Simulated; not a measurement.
**Calculated 17O NMR of the central transition for SiP2O7**

Cell: a Materials Project structure (computed, not necessarily an observed phase), atoms as given.

Space group P6_3/m (No. 176); a = 4.7133, c = 11.9971 Å, γ = 120.00°.

| site | Wyckoff | site symmetry | x | y | z |
| --- | --- | --- | --- | --- | --- |
| Si | 2b | -3.. | 0.0000 | 0.0000 | 0.5000 |
| P | 4f | 3.. | 0.6667 | 0.3333 | 0.3798 |
| O7 | 12i | 1 | 0.2653 | 0.3303 | 0.5861 |
| O11 | 2d | -6.. | 0.6667 | 0.3333 | 0.2500 |

One atom of each set is listed.

Method: Kohn–Sham DFT, PBE, plane waves and PAW (field gradients read without the response of the frozen cores, which leaves them typically 4 to 6 % off), scalar-relativistic, 420 eV cutoff, Γ-centred 6×6×2 k-points, Fermi–Dirac smearing 0.02 eV.

17O has I = 5/2 and Q = -25.58 mb (Pyykkö 2018); at 21.1 T its Larmor frequency is ν₀ = 121.8 MHz. Only the quadrupole interaction is simulated: positions count from each site's isotropic chemical shift, and J coupling is left out, as are shift anisotropy and dipolar coupling, which fast spinning averages.

**Question.** Simulate the second-order pattern (fast magic-angle spinning, Gaussian broadening 0.2 kHz) of site O11 (2 P at 1.56 Å, angle 180°).

**Answer.** The calculation gives C_Q = -10.1 MHz and η = 0.00, so ν_Q = 1.51 MHz and the centre of gravity lies at -41.1 ppm (-5.01 kHz).

(offset (kHz), height): (-13.07, 0), (-12.76, 0), (-12.46, 3), (-12.15, 4), (-11.84, 4), (-11.54, 4), (-11.23, 4), (-10.92, 5), (-10.61, 5), (-10.31, 5), (-10.00, 5), (-9.69, 5), (-9.39, 5), (-9.08, 5), (-8.77, 5), (-8.47, 6), (-8.16, 6), (-7.85, 71), (-7.54, 67), (-7.24, 46), (-6.93, 40), (-6.62, 35), (-6.32, 34), (-6.01, 32), (-5.70, 32), (-5.40, 31), (-5.09, 31), (-4.78, 31), (-4.47, 32), (-4.17, 33), (-3.86, 34), (-3.55, 35), (-3.25, 38), (-2.94, 42), (-2.63, 48), (-2.33, 59), (-2.02, 100), (-1.71, 66), (-1.40, 0), (-1.10, 0)

An axis of threefold or higher order runs through O11, so V_zz lies along it and η is zero.

The calculated pressure of 8 GPa (PBE) comes partly from the unrelaxed atoms: it is 4.1 GPa once they are relaxed in the same cell. The largest force is 0.7 eV/Å, so the atoms aren't at the calculated equilibrium and relaxing them would move these values.

Hardware: 1 thread of Intel Xeon Platinum 8488C (Sapphire Rapids) (x86_64; 8 cores open to the job, memory cap 3.0 GiB, no GPU), a shared host with a load of 0.5 a core. Wall time 17 s, CPU time 17 s, peak memory 0.63 GiB.
